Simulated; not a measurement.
NaCmTe2 in the NaFeO2-type structure

The computed numbers are results of PBE+U (U_eff = 4 eV on Cm 5f), scalar-relativistic (collinear spin) in a plane-wave PAW code at 420 eV, 6×6×6 k-mesh, Gaussian smearing of 0.05 eV. The datasets are the program's generated set soft_2.

```
CELL_PARAMETERS angstrom
2.25788 1.30359 7.57652
-2.25788 1.30359 7.57652
0.00000 -2.60717 7.57652
ATOMIC_POSITIONS crystal
Na 0.50000 0.50000 0.50000
Cm 0.00000 0.00000 0.00000
Te 0.25439 0.25439 0.25439
Te 0.74561 0.74561 0.74561
```

The start was a prototype's sites filled with these elements, not a measured cell.

Magnetic state: ferromagnetic, site spin moments Cm 6.91 μB.

The run above is the reference. The same cell was run again with other input settings; several of them aren't fit for production, so the rows show the settings' effect and aren't properties of the material.

| keys changed | outcome | ΔE (meV/atom) | P (GPa) | gap on the mesh (eV) | cell moment (μB) | largest force component (eV/Å) | SCF iterations | rough core-seconds | new warnings |
| --- | --- | --- | --- | --- | --- | --- | --- | --- | --- |
| none (reference) | converged | 0.0 | 0.0 | 0.85 | 7.00 | 0.002 | – | – | – |
| scf.convergence.dr2_threshold: 0.0001; scf.lower_state_search: "light"; kpoints.mp_grid.grid: [6, 6, 6] → [9, 9, 9] | converged | -1.3 | 0.0 | 0.87 | 7.00 | 0.002 | 7 | 40 | force scf threshold loose; stress scf threshold loose |
| kpoints.mp_grid.shift: [0.5, 0.5, 0.5] | converged | 0.0 | 0.0 | 0.89 | 7.00 | 0.002 | 9 | 12 | – |
| basis.ecutwfc: 420 → "700 eV"; scf.eigensolver.kind: "davidson"; basis.precision: "f64"; scf.occupations.method: "gaussian" → "methfessel_paxton"; scf.occupations.width: 0.05 → 0.001 | converged | -2.0 | 0.0 | 0.86 | 7.00 | 0.002 | 10 | 30 | – |
| crystal.symmetry: {"detect": false} | converged | 0.0 | 0.0 | 0.85 | 7.00 | 0.002 | 9 | 80 | – |
| basis.xc_grid: 3 | converged | 0.0 | 0.0 | 0.85 | 7.00 | 0.002 | 9 | 15 | – |

ΔE is the energy with the smearing extrapolated to zero. It is left out where the change alters the Hamiltonian or the spin treatment. The varied runs start from atomic densities (corrected by the program's trained start where that serves), with the default search for lower states unless a row changes it, while the reference went on from a saved state, so a magnet may end in another state whatever the setting.

(1) What happens with these changes: hamiltonian.dispersion: "d3bj"?

(2) What happens with these changes: basis.ecutwfc: 420 → "25.7 Ry"; hamiltonian.hubbard: {"sites": [{"species": "Cm", "l": "f", "u_eff": 4.0}]} → {"sites": [{"species": "Cm", "l": "f", "u_eff": 2.0}], "double_counting": "fll"}?

Answers:

(1) outcome converged, P (GPa) -2.3, gap on the mesh (eV) 0.85, cell moment (μB) 7.00, largest force component (eV/Å) 0.001, SCF iterations 9, rough core-seconds 13.

(2) outcome converged, P (GPa) -0.2, gap on the mesh (eV) 0.87, cell moment (μB) 7.00, largest force component (eV/Å) 0.047, SCF iterations 10, rough core-seconds 10, new warnings cutoff below recommended.

The pair part of a dispersion correction pulls inward (a three-body part mostly pushes out), and in metals and ionic crystals with large ions it often overbinds.

2 further runs (cut off, refused for memory, with changed atoms or starts, or in doubt) are left out.

Of the reference: For elements this heavy, spin–orbit coupling would shift levels and gaps; it isn't included here. The run wasn't fully tested for a lower electronic state. Site moments are of spin, integrated over atomic spheres.

Hardware used for the timed runs behind this: 2 threads of Intel Xeon 6975P-C (Granite Rapids). The hosts were shared, and the program was a development build.
